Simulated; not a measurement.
**Data sheet: TaN (DFT)**

TaN:
```yaml
crystal:
  lattice:
    - [5.16331, 0.00000, 0.00000]
    - [-2.58166, 4.47156, 0.00000]
    - [0.00000, 0.00000, 2.89083]
  atoms:
    - { symbol: Ta, position: [0.00000, 0.00000, 0.00000] }
    - { symbol: Ta, position: [0.33333, 0.66667, 0.50000] }
    - { symbol: Ta, position: [0.66667, 0.33333, 0.50000] }
    - { symbol: N, position: [0.50000, 0.00000, 0.00000] }
    - { symbol: N, position: [0.50000, 0.50000, 0.00000] }
    - { symbol: N, position: [0.00000, 0.50000, 0.00000] }
```

Space group P6/mmm (No. 191); conventional cell a = 5.163 Å, b = 5.163 Å, c = 2.891 Å, α = 90.00°, β = 90.00°, γ = 120.00°.

Method: LDA (plane waves, PAW). Structure relaxed to zero pressure with the same functional. Other levels are named where they apply.

**Cell and energy**

| Property | Value |
|---|---|
| Volume per atom | 11.12 Å³ |
| Density | 14.55 g/cm³ |
| Formation energy from the elements (no fitted shifts) | -1.05 eV/atom |

**Electronic structure**

| Item | Value |
|---|---|
| Electronic character | metallic (no gap) |
| Density of states at the Fermi level | 0.11 states/eV per atom (mean over ±0.08 eV) |

**Mechanics**

| Item | Result |
|---|---|
| Bulk modulus (Birch–Murnaghan fit) | 313 GPa |
| Pressure derivative B′ | 4.2 |
| Elastic constants (relaxed ions, GPa) | C11 = 427, C12 = 227, C13 = 230, C33 = 819, C44 = 216 |
| Mechanical stability | stable (all eigenvalues of C positive) |
| Hill bulk and shear moduli | 326 and 160 GPa |
| Young's modulus | 412 GPa |
| Poisson's ratio | 0.29 |
| Debye temperature from the elastic constants | 493 K |

**Phonons**

| Item | Result |
|---|---|
| Highest zone-centre frequency | 940 cm⁻¹ |
| Zone-centre stability | unstable, softest mode 550i cm⁻¹ |

The workflow started from an entry of the Crystallography Open Database (COD), which files this formula under 5 space groups. It is not the phase usual at ambient conditions (space group No. 189). The cell was relaxed with LDA under the symmetry of its start. The run is not spin-polarised. As this level gives no gap, shear constants depend on the k-mesh and smearing (Fermi–Dirac, 0.1 eV here). As this level gives no gap, phonon frequencies hold no LO–TO term and depend on the k-mesh and smearing (Fermi–Dirac, 0.1 eV here). The references are the lowest solids computed at this level, not always the standard phases (solids in place of the gases). Spin–orbit coupling is left out wherever it is not named.

Potentials: the earlier of the program's two PAW sets. The files were generated under PBE; for other functionals the program regenerates the frozen cores, and for LDA and PBEsol the local potential too.
